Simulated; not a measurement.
Input:

CdS (rock salt, space group No. 225), a = b = c = 5.454 Å, α = β = γ = 90.00°; the cell used has 2 atoms.

This is the HSE06-relaxed structure.

**Question.** All from plane-wave PAW HSE06, unless another level is named. Give the band gap.

**Answer.** 1.23 eV (indirect).

**Question.** Give the smallest direct gap on the standard path.

**Answer.** 2.77 eV.

**Question.** Predict the conduction-band minimum.

**Answer.** at X (3 equivalent valleys).

Space group Fm-3m (rock salt). This is a known high-pressure phase of the composition, computed here at zero pressure and temperature. Symmetry was held in the HSE06 relaxation; its stability against distortions is not shown here. The hybrid was solved on a coarse mesh, the path and, where they were found, the r²SCAN edge points; its band edges are the extreme levels among these. Scalar-relativistic: spin–orbit coupling is off unless named, which matters more the heavier the elements.

Potentials: the later of the program's two PAW sets.
